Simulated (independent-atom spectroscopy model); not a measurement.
# X-ray reflectivity of BaTiO₃ / Si

Simulated: specular X-ray reflectivity by Parratt recursion with Névot-Croce roughness and Henke factors; no beam divergence or background; θ is the grazing angle of incidence, not 2θ. Photon energy 10000 eV; layers from the top.

| layer | density (g/cm³) | thickness (nm) | roughness of its top (nm) |
| --- | --- | --- | --- |
| BaTiO₃ | 5.22 | 33.5 | 0.59 |
| Si | 2.33 | substrate | 0.81 |

```csv
θ (°),log₁₀ R
0.07,-0.02
0.09,-0.03
0.11,-0.03
0.13,-0.04
0.15,-0.05
0.17,-0.06
0.19,-0.08
0.21,-0.10
0.23,-0.15
0.25,-0.30
0.27,-0.87
0.29,-0.84
0.31,-1.14
0.33,-1.69
0.35,-1.43
0.37,-1.46
0.39,-1.88
0.41,-2.26
0.43,-1.94
0.45,-1.89
0.47,-2.19
0.49,-2.70
0.51,-2.51
0.53,-2.29
0.55,-2.38
0.57,-2.77
0.59,-3.12
0.61,-2.81
0.63,-2.66
0.65,-2.79
0.67,-3.20
0.69,-3.43
0.71,-3.12
0.73,-3.00
0.75,-3.15
0.77,-3.53
0.79,-3.73
0.81,-3.44
0.83,-3.33
0.85,-3.45
0.87,-3.80
0.89,-4.02
0.91,-3.76
0.93,-3.63
0.95,-3.74
0.97,-4.05
0.99,-4.29
1.01,-4.08
1.03,-3.94
1.05,-4.00
```

The reflectivity stays below one half from 0.27° on. Away from its ends the grid shows 9 minima deeper than 0.02 in log₁₀ R, and log₁₀ R is -4.0 at 1.05°.
